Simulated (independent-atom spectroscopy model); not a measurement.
# Hf₄NiP: electron backscattering and penetration

Material: Hf₄NiP, density 12.336 g/cm³ (from a DFT-relaxed cell). Monte Carlo simulation with 6000 electron tracks, free-atom Dirac elastic cross sections and the Joy-Luo stopping power; no straggling, secondaries or channelling.

Beam tilt 30° from the normal.

```
beam (keV)  backscatter coefficient  mean exit energy / beam energy  depth holding 99 % of tracks (nm)  median deposition depth (nm)  radius holding 90 % of exits (nm)
         2                     0.45                            0.72                                 30                           7.6                                 14
         3                     0.45                            0.74                                 50                            13                                 23
        15                     0.48                            0.77                                500                           140                                260
```

Run: 0.56 s of CPU time on 1 thread of Intel(R) Xeon(R) Processor @ 2.60GHz (shared host), peak memory 0.87 GiB.
